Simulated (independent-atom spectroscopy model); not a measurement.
Calculated: specular X-ray reflectivity by Parratt recursion with Névot-Croce roughness and Henke factors; no beam divergence or background; θ is the grazing angle of incidence, not 2θ. Photon energy 8047.8 eV (λ = 1.5406 Å).

Problem. A film of Ru lies on Si (density 2.33 g/cm³, roughness 0.47 nm). What thickness, density and surface roughness give this curve?

```
θ (°)  log₁₀ R
  0.1    -0.01
 0.15    -0.02
  0.2    -0.03
 0.25    -0.05
  0.3    -0.07
 0.35    -0.11
  0.4    -0.16
 0.45    -0.25
  0.5    -0.40
 0.55    -0.64
  0.6    -1.03
 0.65    -1.66
  0.7    -2.57
 0.75    -2.22
  0.8    -1.89
 0.85    -1.79
  0.9    -1.82
 0.95    -1.96
    1    -2.19
 1.05    -2.54
  1.1    -3.07
 1.15    -3.65
  1.2    -3.29
 1.25    -2.95
  1.3    -2.79
 1.35    -2.76
  1.4    -2.81
 1.45    -2.94
  1.5    -3.16
 1.55    -3.50
  1.6    -3.96
 1.65    -4.28
  1.7    -3.99
 1.75    -3.71
  1.8    -3.57
 1.85    -3.53
  1.9    -3.57
 1.95    -3.69
    2    -3.88
 2.05    -4.16
  2.1    -4.51
 2.15    -4.76
  2.2    -4.64
 2.25    -4.42
  2.3    -4.29
 2.35    -4.24
  2.4    -4.26
 2.45    -4.35
  2.5    -4.50
 2.55    -4.72
  2.6    -4.99
 2.65    -5.20
  2.7    -5.20
 2.75    -5.07
  2.8    -4.96
 2.85    -4.91
  2.9    -4.92
 2.95    -4.98
    3    -5.10
 3.05    -5.27
```

Solution. The curve was made with thickness 8.42 nm, density 12.17 g/cm³ and roughness 0.33 nm. In a fit the fringe spacing fixes the thickness, the fringe contrast, and the critical angle where the film's is the higher one, the density, and the decay at high angle the roughness. Three successive clear minima on this grid, from 1.65° to 2.7°, give λ/(2Δsin θ) ≈ 8.4 nm without a refraction correction.
